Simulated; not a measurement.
### Question
Each is relaxed and computed with plane-wave PAW r²SCAN. Which is the only metal?
A. LuTlTe2, R-3m (Lu on 3b, Tl on 3a, Te on 6c)
B. Lu2CCl2, R-3m (Lu on 6c, C on 3b, Cl on 6c)
C. Lu3TlC, anti-perovskite
D. SiC, Pm-3n (Si on 6c, C on 6d)

### Answer
C, Lu3TlC, anti-perovskite. Lu3TlC: metal; LuTlTe2: gap 0.90 eV (indirect); Lu2CCl2: gap 1.22 eV (indirect); SiC: gap 2.10 eV (indirect). Typed or built starts, not in the databases checked: SiC, Pm-3n (Si on 6c, C on 6d). Not the usual ambient phase: SiC, Pm-3n (Si on 6c, C on 6d). Standing as an ambient phase not checked: Lu3TlC, anti-perovskite; LuTlTe2, R-3m (Lu on 3b, Tl on 3a, Te on 6c); Lu2CCl2, R-3m (Lu on 6c, C on 3b, Cl on 6c). Weakly bound layers, chains or molecules computed without a dispersion correction, so cells and soft constants are ill determined: Lu2CCl2, R-3m (Lu on 6c, C on 3b, Cl on 6c). All cells were relaxed under the symmetry of their starts (and spin orders); stability against distortions was not tested throughout. Spin–orbit coupling is left out wherever it is not named.

Potentials: the later of the program's two PAW sets.
